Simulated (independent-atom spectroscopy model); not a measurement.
Electron backscattering and penetration of Sr₂CaTeO₆

Material: Sr₂CaTeO₆, density 5.053 g/cm³ (from a DFT-relaxed cell). Simulated by single-scattering Monte Carlo in a thick homogeneous target (6000 tracks per energy, so values carry statistical noise): Dirac partial-wave elastic cross sections of free atoms and continuous slowing down by the Joy-Luo formula, without straggling or secondary electrons. Tracks are followed down to 3 % of the beam energy or 100 eV, whichever is larger.

Beam tilt 30° from the normal.

| beam (keV) | backscatter coefficient | mean exit energy / beam energy | depth holding 99 % of tracks (nm) | median deposition depth (nm) | radius holding 90 % of exits (nm) |
| --- | --- | --- | --- | --- | --- |
| 3 | 0.33 | 0.69 | 86 | 26 | 46 |
| 15 | 0.34 | 0.71 | 1100 | 330 | 630 |
| 30 | 0.36 | 0.71 | 3500 | 1100 | 2100 |

Run: 1.4 s of CPU time on 1 thread of Intel(R) Xeon(R) Processor @ 2.60GHz (shared host), peak memory 0.87 GiB.
